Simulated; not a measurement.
An input:

Input:
```yaml
crystal:
  lattice:
    - [-1.9796939863, 1.9796939863, 7.3212227833]
    - [1.9796939863, -1.9796939863, 7.3212227833]
    - [1.9796939863, 1.9796939863, -7.3212227833]
  atoms:
    - { symbol: La, position: [0.0, 0.0, 0.0] }
    - { symbol: I, position: [0.629929915, 0.629929915, 0.0] }
    - { symbol: I, position: [0.370070085, 0.370070085, 0.0] }
kpoints:
  mp_grid: { grid: [15, 15, 15] }
hamiltonian:
  xc: r2scan
  pseudopotentials: { kind: paw }
scf:
  occupations: { method: gaussian, width: 0.05 }
relax:
  f_tol: 0.01
  max_steps: 60
  cell: { stress_tol: 0.004 }
output: { eigenvalues: true }
```

Q: How many symmetry operations and irreducible k-points will the run report?

A: 16 operations, 288 of 3375 k-points.

Q: With a cutoff of 500 eV, how many plane waves at Γ?

A: 2907.

It took roughly 5 core-minutes on shared server cores.

Space group I4/mmm (MoSi2 or CaC2 type). The workflow started from a Materials Project entry (that database holds measured and hypothetical structures alike); the Crystallography Open Database files this formula in space group No. 139, but the cells were not matched. Whether it is the stable phase at ambient conditions was not checked. The cell was relaxed with r²SCAN under the symmetry of its start; whether a distortion lowers the energy is not shown. A crystal of weakly bound layers computed without a dispersion correction: the cell and the soft elastic constants depend strongly on that. Spin–orbit coupling is left out wherever it is not named.

Potentials: the later of the program's two PAW sets.

The program is a plane-wave DFT code.
